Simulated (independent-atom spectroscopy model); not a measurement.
Simulated ion backscattering from a thin film (Rutherford cross sections with L'Ecuyer screening, mean atomic weights, no energy loss or resonances); ideal resolution, and atoms about as light as the ion give no peak. Conditions: 1 MeV ⁴He ions, scattering angle 160°.

Question: Every element of the compound shows at least one peak. Which elements are present, and in what ratio?

| energy (keV) | relative intensity |
| --- | --- |
| 319 | 2.7 |
| 843 | 100.0 |

In this model the signal per atom, relative to the largest, is 0.0265 for the peak at 319, 1.00 for the peak at 843.

Answer: ZrN. Assignments: 319 N, 843 Zr. Intensity over signal per atom gives N 2.7/0.0265 ≈ 100, Zr 100.0/1.00 ≈ 100, in the ratio 1 : 1.
